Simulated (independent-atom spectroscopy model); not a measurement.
X-ray reflectivity of Bi₂Se₃ / WO₃ / SiO₂

Model calculation of the specular X-ray reflectivity by Parratt recursion with Névot-Croce roughness and Henke factors; no beam divergence or background; θ is the grazing angle of incidence, not 2θ. Photon energy 17479.3 eV; layers from the top.

```tsv
layer	density (g/cm³)	thickness (nm)	roughness of its top (nm)
Bi₂Se₃	6.57	6.68	0.59
WO₃	6.62	4.59	0.14
SiO₂	2.2	substrate	0.64
```

```csv
θ (°),log₁₀ R
0.09,-0.07
0.13,-0.21
0.17,-0.58
0.21,-1.57
0.25,-2.32
0.29,-1.91
0.33,-2.18
0.37,-3.00
0.41,-3.58
0.45,-3.07
0.49,-3.19
0.53,-3.81
0.57,-4.36
0.61,-3.86
0.65,-3.87
0.69,-4.29
0.73,-5.47
0.77,-4.99
0.81,-4.69
0.85,-4.86
0.89,-5.39
0.93,-5.76
0.97,-5.59
1.01,-5.73
1.05,-6.40
1.09,-7.09
1.13,-6.24
1.17,-6.11
1.21,-6.29
1.25,-6.74
1.29,-7.50
```

The reflectivity stays below one half from 0.17° on. Away from its ends the grid shows 6 minima deeper than 0.02 in log₁₀ R, and log₁₀ R is -7.5 at 1.29°.
